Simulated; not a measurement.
CaCl2:
```xyz
6
Lattice="6.4521 0.0000 0.0000 0.0000 6.4632 0.0000 0.0000 0.0000 4.1950" Properties=species:S:1:pos:R:3 pbc="T T T"
Ca     3.2261     3.2316     2.0975
Ca     0.0000     0.0000     0.0000
Cl     5.1769     1.2601     2.0975
Cl     1.2752     5.2031     2.0975
Cl     1.9508     1.9715     0.0000
Cl     4.5013     4.4917     0.0000
```

Relaxed with PBE. Special points in fractions of this cell's reciprocal vectors: Γ (0.000, 0.000, 0.000); X (0.500, 0.000, 0.000); S (0.500, 0.500, 0.000); Y (0.000, 0.500, 0.000); Z (0.000, 0.000, 0.500); U (0.500, 0.000, 0.500); R (0.500, 0.500, 0.500); T (0.000, 0.500, 0.500).

**Question.** List the band energies nearest the valence-band maximum at these points for the unnamed program at the PBE level (PAW).

**Answer.** In eV from the valence-band maximum; about four levels below and three above (degenerate sets whole), none deeper than 8.9 eV; points with the same levels are listed once.

| k | below | above |
|---|---|---|
| Γ | -0.50 -0.25 -0.25 0.00 | 5.33 5.47 5.82 |
| X | -0.80 -0.80 -0.30 -0.30 | 5.72 5.72 6.51 6.51 |
| S | -0.63 -0.63 -0.61 -0.61 | 5.59 5.59 6.29 6.29 |
| Y | -0.81 -0.81 -0.31 -0.31 | 5.72 5.72 6.52 6.52 |
| Z | -0.78 -0.78 -0.63 -0.63 | 6.26 6.26 6.29 6.29 |
| U | -0.66 -0.66 -0.48 -0.48 | 5.65 5.65 6.55 6.55 |
| R | -0.48 -0.48 -0.35 -0.35 | 6.13 6.13 6.15 6.15 |
| T | -0.65 -0.65 -0.49 -0.49 | 5.64 5.64 6.55 6.55 |

Space group Pnnm. The first step of the workflow began from a Materials Project structure, measured or hypothetical; the Crystallography Open Database files this formula in space group No. 58, but the cells were not matched. Its standing as an ambient phase is unchecked. The PBE relaxation kept the symmetry of its start; whether a distortion lowers the energy is not shown.

Potentials: the later of the program's two PAW sets.
